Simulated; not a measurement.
SiC (4H polytype, space group No. 186) under volume change, plane-wave PAW PBE, shape and atoms relaxed at each volume.

| V (Å³/atom) | E − E(relaxed) (meV/atom) | P (GPa) | gap on the k-mesh (eV) |
|---|---|---|---|
| 9.553 | 66.1 | 24.19 | 2.24 |
| 9.868 | 27.9 | 14.91 | 2.24 |
| 10.183 | ? | ? | ? |
| 10.498 | 0.0 | 0.00 | 2.22 |
| 10.812 | ? | ? | ? |
| 11.127 | 22.9 | -11.08 | 2.20 |
| 11.442 | 49.1 | -15.49 | 2.19 |

Task: Fill in the missing entries.

Result: 
- 10.183, E − E(relaxed) (meV/atom): 6.6
- 10.183, P (GPa): 6.90
- 10.183, gap on the k-mesh (eV): 2.23
- 10.812, E − E(relaxed) (meV/atom): 6.0
- 10.812, P (GPa): -5.95
- 10.812, gap on the k-mesh (eV): 2.22

Task: What does a third-order Birch–Murnaghan fit give for V₀, B₀ and B′?

Result: V₀ = 10.50 Å³/atom, B₀ = 213 GPa, B′ = 3.9.

Task: How does the gap respond to pressure near equilibrium?

Result: dE_g/d ln V ≈ -0.3 eV, so dE_g/dP = −(dE_g/d ln V)/B₀ ≈ 1.3 meV/GPa (for the gap sampled on this mesh).

Space group P6_3mc (4H polytype). The PBE relaxation kept the symmetry of its start.

Potentials: the earlier of the program's two PAW sets.
